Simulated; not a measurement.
According to plane-wave PAW PBE, GeMo$_{3}$ in the A15 (Cr3Si type) structure (Pm-3n) relaxes to a = 4.959 Å. Its formation energy from the elements is -0.15 eV/atom, with no fitted shifts.

Electronic character: metallic (no gap).

The first step of the workflow began from a Materials Project structure, measured or hypothetical; the Crystallography Open Database copy checked does not list it. Its standing as an ambient phase is unchecked. The cell was relaxed with PBE under the symmetry of its start; its stability against distortions is not shown here. The run is not spin-polarised. The references are the lowest solids computed at this level, not always the standard phases. Scalar-relativistic: spin–orbit coupling is off unless named, which matters more the heavier the elements.

Potentials: the earlier of the program's two PAW sets.
